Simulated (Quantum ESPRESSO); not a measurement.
# Quadrupole interaction in CaMg(HCl)$_{2}$ (changed cell)

```
CaMgCl2H2
1.0
    3.52805     0.00000     0.00000
    0.00000     3.52805     0.00000
    0.00000     0.00000     8.54790
Mg Ca H Cl
1 1 2 2
Direct
  0.00000   0.50000   0.86003
  0.50000   0.00000   0.15008
  0.50000   0.50000   0.99032
  0.00000   0.00000   0.99032
  0.50000   0.00000   0.71038
  0.00000   0.50000   0.29887
```
The cell was made here from a computed Materials Project entry: one of 2 Ca replaced by Mg, cell and atoms relaxed (PBE without dispersion, pw.x of a modified build of Quantum ESPRESSO, symmetry kept). The parent is CaHCl in P4/nmm; whether this form has been observed was not checked. The swapped cell is a model, not a known phase. Stability against distortions was not tested. The layers lie 3.5 Å apart; this gap hangs on dispersion, and neither it nor the stacking was checked against the measured crystal.

Convention: |Vzz| is the largest principal value, η_Q = (Vxx − Vyy)/Vzz, |C_Q| = |eQVzz/h|. Cores are frozen. Against all-electron runs on small test molecules, this scheme's |Vzz| missed by −3 to −9 % on Cl. Mg, Ca had no test against all-electron runs.

Quadrupole moments taken as inputs (sizes, barn, from the tables of PySCF and pymatgen): ²⁵Mg 0.199, ⁴³Ca 0.0408, ²H 0.00286, ³⁵Cl 0.0817.

What do the calculations give at each independent site (field gradients by the PAW reconstruction of the field gradient on a scalar-relativistic PBE ground state (Quantum ESPRESSO, JTH datasets), 30 Ha, k-mesh 6×6×4 through Γ)?


```csv
site,site symmetry,Vzz (10²¹ V/m²),η_Q,∣C_Q∣ (MHz)
Mg (atom 1),4mm,0.67,0.00,3.24 (²⁵Mg)
Ca (atom 2),4mm,1.26,0.00,1.24 (⁴³Ca)
"H (atoms 3, 4)",2mm,under 0.2,–,under 0.013 (²H)
Cl1 (atom 5),4mm,-4.73,0.00,9.34 (³⁵Cl)
Cl2 (atom 6),4mm,-1.34,0.00,2.65 (³⁵Cl)
```
